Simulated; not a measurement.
FSi2:
```xyz
6
Lattice="3.8673 0.0000 0.0000 -1.9337 3.3492 0.0000 0.0000 0.0000 40.0000" Properties=species:S:1:pos:R:3 pbc="T T F"
Si     1.9337     1.1164    18.0782
Si     0.0000     0.0000    18.8262
Si     0.0000     0.0000    21.1738
Si     0.0000     2.2328    21.9218
F      1.9337     1.1164    16.4752
F      0.0000     2.2328    23.5248
```
Free-standing layer in the xy plane with vacuum along z and no interaction between images.

Relaxed with r²SCAN+D4. r²SCAN+D4 in a plane-wave PAW code gives a gap of 1.30 eV.

Task: What gap does HSE06 give on the same cell (PAW)?

Result: 1.75 eV, 0.45 eV more. The hybrid was solved on a coarser mesh and at special points; its gap is the smallest among all of these.

```csv
k,v1 r²SCAN+D4,c1 r²SCAN+D4,v1 HSE06,c1 HSE06
Γ,0.00,1.61,…,…
M,-1.25,1.30,-1.30,1.75
K,-1.88,3.06,…,…
```

Task: Top valence (v1) and lowest conduction level (c1) in eV from each method's valence maximum (which need not be a listed point): supply the withheld HSE06 values.

Result: 
- Γ, v1 HSE06: 0.00
- Γ, c1 HSE06: 2.20
- K, v1 HSE06: -1.94
- K, c1 HSE06: 3.57

Cost on shared cores: the r²SCAN+D4 run (SCF on a 12×12×1 mesh, then bands and DOS) about 4 core-minutes (a rough figure), the HSE06 run (SCF on 6×6×1, then a few points) very roughly 12 core-minutes; the tasks are unlike.

Space group P-3m1 (diamond (111) sheet of 2 bilayers). The layer was typed in or built on a layer type; whether it exists free-standing was not checked. Symmetry was held in the r²SCAN+D4 relaxation; its stability against distortions is not shown here.

Potentials: the later of the program's two PAW sets.
